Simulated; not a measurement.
A starting guess for CdTe:

```
CELL_PARAMETERS angstrom
      4.31813     0.00000     0.00000
      0.00000     4.31813     0.00000
      0.00000     0.00000     7.60338
ATOMIC_POSITIONS crystal
  Cd 0.00000 0.50000 0.00000
  Cd 0.50000 0.00000 0.50000
  Te 0.00000 0.00000 0.25000
  Te 0.00000 0.00000 0.75000
```

### Question
What pressure does DFT-PBE with PAW potentials find here?

### Answer
2.7 GPa.

### Question
Cell and atoms are relaxed under the start's symmetry. What changes?

### Answer
The volume grows by 7.5 % and the energy changes by -25 meV/atom; space group P4_2/mmc. Structure at the end of this first relaxation, on a coarse k-mesh:
```
CELL_PARAMETERS angstrom
      4.39953     0.00000     0.00000
      0.00000     4.39953     0.00000
      0.00000     0.00000     7.87430
ATOMIC_POSITIONS crystal
  Cd 0.00000 0.50000 0.00000
  Cd 0.50000 0.00000 0.50000
  Te 0.00000 0.00000 0.25000
  Te 0.00000 0.00000 0.75000
```

The cell is a constructed one: a structure type filled with these elements; neither database checked (COD, Materials Project) lists it. It is not the phase usual at ambient conditions (space group No. 216). Symmetry was held in the PBE relaxation; its stability against distortions is not shown here. Scalar-relativistic: spin–orbit coupling is off unless named, which matters more the heavier the elements.

Potentials: the later of the program's two PAW sets.
